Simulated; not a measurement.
MoPt2:
Space group I4/mmm (No. 139); a = b = 3.333 Å, c = 8.222 Å, α = β = γ = 90.00°

```csv
atom,site,symmetry,x,y,z
Mo,2a,4/mmm,0.0000,0.0000,0.0000
Pt,4e,4mm,0.0000,0.0000,0.3338
```
(The calculation used a cell of 3 atoms; values per cell refer to that cell.)

Relaxed with PBEsol.

Question: Decompose the optical modes at the zone centre into irreducible representations, and say which are infrared and Raman allowed.

Answer: Point group 4/mmm: Γ_opt = A1g + A2u + Eg + Eu. Infrared: A2u, Eu. Raman: A1g, Eg.

Question: Assign frequencies (DFPT, the unnamed program at the PBEsol level (PAW)).

Answer: Eu 93, Eg 126, A1g 171, A2u 175 cm⁻¹.

A made-up cell: these elements were put on the sites of a structure type; neither database checked (COD, Materials Project) lists it. COD files the formula under space group No. 71, so this cell is another polymorph or a model. Whether it is the stable phase at ambient conditions was not checked. The cell was relaxed with PBEsol under the symmetry of its start; of distortions, only those at the zone centre were tested. No spin polarisation was allowed. As this level gives no gap, phonon frequencies hold no LO–TO term and depend on the k-mesh and smearing (Fermi–Dirac, 0.1 eV here). Axis ratios of metals converge slowly with the k-mesh, so a and c are less sure than the volume. Scalar-relativistic: spin–orbit coupling is off unless named, which matters more the heavier the elements.

Potentials: the earlier of the program's two PAW sets. The files were generated under PBE; for other functionals the program regenerates the frozen cores, and for LDA and PBEsol the local potential too.
